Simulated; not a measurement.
CmSb in the zincblende structure

Level of theory: DFT, r²SCAN, scalar-relativistic, collinear spin; plane waves to 500 eV with PAW datasets, Γ-centred 6×6×3 mesh, 0.05 eV Gaussian smearing; PAW files: the program's generated set soft_2.

```
CELL_PARAMETERS angstrom
0.00000 3.53384 3.53384
7.06768 3.53384 3.53384
7.06768 7.06768 0.00000
ATOMIC_POSITIONS crystal
Cm 0.00000 0.00000 0.00000
Sb 0.25000 0.25000 0.00000
Cm 0.00000 0.00000 0.50000
Sb 0.25000 0.25000 0.50000
```

This is a trial structure: such lanthanide and actinide compounds mostly take the rock-salt structure.

Magnetic state: antiferromagnetic, site spin moments Cm 6.92, -6.92 μB.

Path: Γ–X–U | K–Γ–L–W–X, with Γ = (0.000, 0.000, 0.000), X = (-0.500, -0.500, -1.000), U = (-0.375, -0.125, -0.750), K = (0.000, 0.000, -0.750), L = (0.000, 0.500, 0.000), W = (-0.250, -0.250, -1.000) in reciprocal vectors of the calculation's cell.

The run's cell is 2 times the crystal's primitive cell, to hold the magnetic order, so the bands are folded.

Question: Is it a metal or an insulator, and if it has a gap, where are the band edges on this path?

Answer: An insulator with a gap of 1.42 eV on the path, the valence band topping at X and the conduction band bottoming between W and X; the smallest direct gap is 1.43 eV.

Bands as a text map, energy in eV from the Fermi level (dashes), each leg drawn with the same width, + spin up, o spin down, # both:
```
  2.86 |   ## #####    ###  ##            #########  ###
  2.57 |###  #     #### # # ################       #    
  2.29 |#  ##      #### ####  ###   ############### #   
  2.00 |###  ########  #  # ######## ######        #####
  1.71 |###    ###      ####  ###   #     ###        ###
  1.43 |############################        ############
  1.14 |################################################
  0.86 |#################  #########        ############
  0.57 |      # ##                                   ## 
  0.29 |                                                
  0.00 |------------------------------------------------
 -0.29 |                                                
 -0.57 |       #                                       #
 -0.86 |##############        ####           ###########
 -1.14 | #   #################   ####     ###    #######
 -1.43 |  ####     ####  ### #    ################ #    
 -1.71 |###           ################   ###      #     
 -2.00 | # ##            # # #   #          ######      
 -2.29 |  #            ######     ##                    
 -2.57 |   ##         # ####        ##############      
 -2.86 |  # ##     #####    ##    #########     ####    
 -3.14 |##    ######          ####                 #####
 -3.43 |                                                
 -3.71 |                                                
 -4.00 |     ##########                            #####
 -4.29 |################################################
 -4.57 |                                                
 -4.86 |                                                
        Γ      X      UK       Γ       L       W       X
```

Formal charges Cm³⁺, Sb³⁻ leave Cm³⁺ with an open 5f⁷ shell. A part-filled shell gives a gap only if something splits it: here on each such atom exchange fills one spin channel and leaves the other empty, so the half-filled shell acts almost as a closed one, and the gap is 1.42 eV.

Within 0.6 eV of the edges the projected states are 72 % Sb 5p at the top of the valence band and 86 % Cm 5f at the bottom of the conduction band. Without a U the empty f levels lie too low, so this edge is partly the functional's doing; with a U it could pass to the Cm d band and the gap widen.

Semilocal functionals without a U place occupied f levels too high and empty ones too low, so gaps that touch them come out too small. Scalar-relativistic only: spin–orbit splittings of the heavy atoms' levels are missing. The run wasn't fully tested for a lower electronic state. Site moments are of spin, integrated over atomic spheres.

Run time: the run behind this (4 atoms in its input, 3 SCF iterations) took 11 min of wall time on 2 threads (processor not recorded). The program was a development build.
